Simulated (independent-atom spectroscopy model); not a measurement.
## YbPrSe₃: electron mean free paths

Material: YbPrSe₃, density 7.074 g/cm³ (from a cell in the Crystallography Open Database). Calculated: TPP-2M for λ, Dirac partial waves of free atoms for elastic scattering, and the effective attenuation length L = λ(1 − 0.738 ω), ω being the single-scattering albedo. The TPP-2M gap parameter is set to 0, which shortens the paths if the solid is an insulator. Both formulas are extrapolated above 2 keV.

TPP-2M valence count per formula unit: 35; free-electron plasmon energy 19.3 eV.

```
energy (eV)  inelastic λ (nm)  elastic (nm)  transport (nm)  albedo  attenuation length (nm)
        100             0.502         0.339            1.63   0.235                    0.415
        200             0.665         0.479            1.73   0.278                    0.529
        286             0.814         0.567            1.95   0.294                    0.637
        300             0.838         0.580            1.98   0.297                    0.655
        700              1.49         0.876            3.65   0.289                     1.17
       1210              2.24          1.17            6.53   0.255                     1.81
       2000              3.31          1.54            12.0   0.217                     2.78
      10000              12.4          4.05             116   0.097                     11.6
```
